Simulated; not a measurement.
SrSnO3:
```
SrSnO3
1.0
    4.06004     0.00000     0.00000
    0.00000     4.06004     0.00000
    0.00000     0.00000     4.06004
Sr Sn O
1 1 3
Direct
  0.00000   0.00000   0.00000
  0.50000   0.50000   0.50000
  0.00000   0.50000   0.50000
  0.50000   0.50000   0.00000
  0.50000   0.00000   0.50000
```

Relaxed with r²SCAN. Special points in fractions of this cell's reciprocal vectors: Γ (0.000, 0.000, 0.000); X (0.000, 0.500, 0.000); M (0.500, 0.500, 0.000); R (0.500, 0.500, 0.500).

**Question.** List the band energies nearest the valence-band maximum at these points for r²SCAN in a plane-wave PAW code.

**Answer.** In eV from the valence-band maximum; about four levels below and three above (degenerate sets whole), none deeper than 8.9 eV; points with the same levels are listed once.

| k | below | above |
|---|---|---|
| Γ | -1.11 -1.11 -1.11 -0.83 -0.83 -0.83 | 2.20 5.85 5.85 |
| X | -1.30 -1.30 -1.20 -1.20 | 6.20 7.52 7.54 |
| M | -1.70 -1.70 -0.61 -0.07 | 7.75 8.35 9.23 |
| R | -0.59 -0.59 0.00 0.00 0.00 | 6.30 6.30 6.30 |

Space group Pm-3m (cubic perovskite). The cell is a constructed one: a structure type filled with these elements; the Crystallography Open Database files this formula in space group No. 221, but the cells were not matched. Whether it is the stable phase at ambient conditions was not checked. Symmetry was held in the r²SCAN relaxation; its stability against distortions is not shown here. Spin–orbit coupling is left out wherever it is not named.

Potentials: the later of the program's two PAW sets.
